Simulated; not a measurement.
**VRu, a known structure type with other elements, at an estimated volume**

```xyz
2
Lattice="3.1022 0.0000 0.0000 0.0000 3.1022 0.0000 0.0000 0.0000 3.1022" Properties=species:S:1:pos:R:3 pbc="T T T"
Ru    1.5511    1.5511    1.5511
V     0.0000    0.0000    0.0000
```

Method: r2SCAN, no spin polarisation; PAW, plane waves to 500 eV, 11×11×11 Γ-centred mesh, gaussian occupations (width 0.1529 eV), atoms fixed.

(1) What happens at the Fermi level?

(2) Is it stable against the elements?

(3) Which element gives electrons and which takes them?

(4) Are the atoms at rest?

(5) Is the cell too large or too small?

Origin: a known structure type with other elements, at an estimated volume, so it need not be a known compound. Caveats: no spin polarisation, so a magnetic state may lie lower; atoms or cell far from equilibrium; wide smearing.

Answers

(1) It is a metal, with about 3.3 states/eV a cell as the mean within 0.25 eV of the Fermi level, mostly V d (75 %) and Ru d (22 %).

(2) -0.15 eV an atom against the elements' usual phases (free molecules for gases, crystals otherwise, with no correction for O₂ or N₂), so it is bound against them; other compounds may still compete. Relaxing would lower it.

(3) Bader charges in e: V +1.10, Ru -1.10. In the mean V gives up most and Ru takes most.

(4) The forces vanish by the symmetry of the sites.

(5) The pressure is -23.9 GPa (compression positive), so with the atoms held at these fractions the cell would first shrink.

Cost: the run behind this (2 atoms in its input) took 29 s on one thread (processor not recorded). The program was a development build.
